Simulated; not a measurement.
Data:

TiPbO3:
```xyz
5
Lattice="3.9666 0.0000 0.0000 0.0000 3.9666 0.0000 0.0000 0.0000 3.9666" Properties=species:S:1:pos:R:3 pbc="T T T"
Ti     1.9833     1.9833     1.9833
Pb     0.0000     0.0000     0.0000
O      1.9833     0.0000     1.9833
O      0.0000     1.9833     1.9833
O      1.9833     1.9833     0.0000
```

This is the PBE-relaxed structure.

Problem. All from the unnamed program at the PBE level (PAW), unless another level is named. Estimate the band gap.

Solution. 1.66 eV (smallest direct gap 1.67 eV).

Problem. Next, the electron effective mass with spin–orbit coupling, band 1 of 2 at the edge?

Solution. 1.4 along [100], 0.93 along [110], 0.73 along [111] (mₑ).

Problem. Give the hole effective mass with spin–orbit coupling.

Solution. 0.23, 0.76, 0.76 mₑ (principal values).

Problem. Predict the valence-band maximum.

Solution. at X.

Problem. Predict the conduction-band minimum.

Solution. at Γ.

Space group Pm-3m (cubic perovskite). This is a known high-temperature phase of the composition, computed here at zero pressure and temperature. The PBE relaxation kept the symmetry of its start; whether a distortion lowers the energy is not shown. No spin polarisation was allowed. Spin–orbit coupling is left out wherever it is not named.

Potentials: the earlier of the program's two PAW sets.
